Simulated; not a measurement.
Molecular dynamics on a 2×2×2 supercell (32 atoms) of CuTlO2 (ordering on zincblende), relaxed with r2SCAN. Forces come from PBEsol: a Nosé-Hoover thermostat at fixed volume, 300 K, steps of 2 fs. Spin polarisation is off, nuclei are classical, and the run is far too short for thermal averages. The structure comes from a prototype and may be hypothetical.

```yaml
crystal:
  lattice:
    - [7.3500324723, 0.0, 0.0]
    - [0.0, 7.3500324723, 0.0]
    - [0.0, 0.0, 8.4761852207]
  atoms:
    - { symbol: Cu, position: [0.0, 0.0, 0.0] }
    - { symbol: O, position: [0.0, 0.25, 0.0956622666] }
    - { symbol: Tl, position: [0.25, 0.25, 0.25] }
    - { symbol: O, position: [0.25, 0.0, 0.4043377334] }
    - { symbol: Cu, position: [0.0, 0.0, 0.5] }
    - { symbol: O, position: [0.0, 0.25, 0.5956622666] }
    - { symbol: Tl, position: [0.25, 0.25, 0.75] }
    - { symbol: O, position: [0.25, 0.0, 0.9043377334] }
    - { symbol: Cu, position: [0.0, 0.5, 0.0] }
    - { symbol: O, position: [0.0, 0.75, 0.0956622666] }
    - { symbol: Tl, position: [0.25, 0.75, 0.25] }
    - { symbol: O, position: [0.25, 0.5, 0.4043377334] }
    - { symbol: Cu, position: [0.0, 0.5, 0.5] }
    - { symbol: O, position: [0.0, 0.75, 0.5956622666] }
    - { symbol: Tl, position: [0.25, 0.75, 0.75] }
    - { symbol: O, position: [0.25, 0.5, 0.9043377334] }
    - { symbol: Cu, position: [0.5, 0.0, 0.0] }
    - { symbol: O, position: [0.5, 0.25, 0.0956622666] }
    - { symbol: Tl, position: [0.75, 0.25, 0.25] }
    - { symbol: O, position: [0.75, 0.0, 0.4043377334] }
    - { symbol: Cu, position: [0.5, 0.0, 0.5] }
    - { symbol: O, position: [0.5, 0.25, 0.5956622666] }
    - { symbol: Tl, position: [0.75, 0.25, 0.75] }
    - { symbol: O, position: [0.75, 0.0, 0.9043377334] }
    - { symbol: Cu, position: [0.5, 0.5, 0.0] }
    - { symbol: O, position: [0.5, 0.75, 0.0956622666] }
    - { symbol: Tl, position: [0.75, 0.75, 0.25] }
    - { symbol: O, position: [0.75, 0.5, 0.4043377334] }
    - { symbol: Cu, position: [0.5, 0.5, 0.5] }
    - { symbol: O, position: [0.5, 0.75, 0.5956622666] }
    - { symbol: Tl, position: [0.75, 0.75, 0.75] }
    - { symbol: O, position: [0.75, 0.5, 0.9043377334] }
kpoints:
  mp_grid: { grid: [2, 2, 2] }
hamiltonian:
  xc: pbesol
scf:
  occupations: { method: fermi_dirac, width: 0.026 }
md:
  ensemble: nvt_nose_hoover
  temperature: 300
  timestep: 2.0
  n_steps: 20
  initial_velocities: maxwell_boltzmann
  seed: 8158
```

Run as `dft run input.yaml --threads 4 --pin off --max-ram 3686MiB --backend cpu --events-out ev --progress --plain --runs-dir out`.

Task: It ran on 4 threads of Intel(R) Xeon(R) Processor @ 2.50GHz (Skylake/Cascade Lake), on a shared host, load about 0.9 per core. About how long did it take, and how much host memory at the peak?

Result: About 6.3 min, with a peak of 2.7 GiB.

```tsv
step	t (fs)	T (K)	free energy F from step 0 (meV/atom)	kinetic energy (meV/atom)	largest force (eV/Å)
0	0	300	0.0	37.6	0.05
1	2	298	0.2	37.3	0.14
2	4	292	1.0	36.6	0.26
3	6	282	2.2	35.4	0.39
4	8	269	3.9	33.7	0.54
5	10	254	5.8	31.8	0.68
6	12	236	8.0	29.6	0.83
7	14	219	10.3	27.4	0.97
8	16	201	12.5	25.2	1.10
9	18	185	14.5	23.2	1.21
10	20	172	16.1	21.6	1.29
11	22	163	17.4	20.4	1.33
12	24	157	18.1	19.7	1.33
13	26	155	18.4	19.4	1.29
14	28	157	18.2	19.7	1.21
15	30	163	17.6	20.4	1.10
16	32	170	16.7	21.3	0.95
17	34	180	15.6	22.5	0.81
18	36	189	14.5	23.7	0.81
19	38	199	13.4	24.9	0.81
20	40	207	12.5	25.9	0.80
```

The temperature starts at 300 K, is lowest at step 13 (155 K, 26 fs) and ends at 207 K. The thermostat hasn't had time to restore it. The atoms start on their lattice sites with kinetic energy alone, so much of it first passes into potential energy. 

Positions (Å) and forces (eV/Å) at step 20:
```
Cu  -0.072   0.109   0.017     0.650  -0.178  -0.107
O   -0.042   1.855   0.892     0.013   0.160  -0.261
Tl   1.832   1.831   2.050     0.305  -0.122   0.517
O    1.771  -0.013   3.429     0.093  -0.020  -0.054
Cu  -0.056  -0.010   4.352     0.283  -0.110  -0.118
O    0.059   1.812   5.152    -0.193  -0.023  -0.220
Tl   1.911   1.894   6.357     0.117  -0.472   0.253
O    1.905   0.078   7.711    -0.406  -0.317  -0.254
Cu  -0.031   3.674   0.044    -0.527   0.124   0.084
O   -0.019   5.633   0.807     0.003  -0.228  -0.274
Tl   1.801   5.513   2.043     0.235  -0.082   0.562
O    1.850   3.648   3.399     0.207   0.137  -0.130
Cu   0.121   3.650   4.402    -0.188   0.265  -0.058
O   -0.047   5.532   5.153     0.192  -0.094  -0.034
Tl   1.928   5.455   6.342    -0.517   0.483   0.380
O    1.677   3.634   7.712     0.464   0.213   0.089
Cu   3.739  -0.066   0.003    -0.401   0.260  -0.031
O    3.609   1.852   0.670     0.294  -0.290   0.309
Tl   5.468   1.901   2.130    -0.518  -0.224   0.273
O    5.521   0.010   3.527     0.052   0.037  -0.359
Cu   3.680  -0.078   4.208    -0.238   0.447  -0.436
O    3.664   1.797   4.991     0.092  -0.023  -0.039
Tl   5.493   1.815   6.343    -0.031   0.170   0.012
O    5.525  -0.021   7.685     0.020   0.072  -0.099
Cu   3.601   3.675   0.006     0.063  -0.088  -0.116
O    3.680   5.446   0.777    -0.030   0.255   0.043
Tl   5.534   5.528   2.099    -0.232  -0.116   0.578
O    5.677   3.679   3.488    -0.134   0.208  -0.154
Cu   3.741   3.671   4.292    -0.068  -0.166  -0.171
O    3.712   5.503   4.975    -0.043  -0.105  -0.171
Tl   5.432   5.488   6.405     0.401  -0.313   0.073
O    5.476   3.618   7.730     0.042   0.140  -0.088
```
